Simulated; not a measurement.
Pt3W (Cu3Au type, Pm-3m), DFT-PBEsol with PAW potentials, all energies at zero smearing, with the estimated change up to a 700 eV cutoff added, with one set of potentials and settings (totals compare only within such a set). Cell of 4 atoms (3 Pt, 1 W): -47413.958 eV.

```json
[
 {"element": "Pt", "reference phase": "Fm-3m, 1 atoms in the cell", "E (eV/atom)": "-12385.3838"},
 {"element": "W", "reference phase": "Im-3m, 1 atoms in the cell", "E (eV/atom)": "-10257.5790"}
]
```

Formation energy per atom, worked out: (-47413.958 − 3×(-12385.3838) − 1×(-10257.5790))/4 = -0.057 eV/atom (-5 kJ per mol of atoms), at 0 K, without zero-point energy or fitted corrections.

The cell is a constructed one: a structure type filled with these elements; neither database checked (COD, Materials Project) lists it. Its standing as an ambient phase is unchecked. The cell was relaxed with PBEsol under the symmetry of its start; its stability against distortions is not shown here. No spin polarisation was allowed. The references are the lowest solids computed at this level, not always the standard phases. Scalar-relativistic: spin–orbit coupling is off unless named, which matters more the heavier the elements.

Potentials: the earlier of the program's two PAW sets. The files were generated under PBE; for other functionals the program regenerates the frozen cores, and for LDA and PBEsol the local potential too.
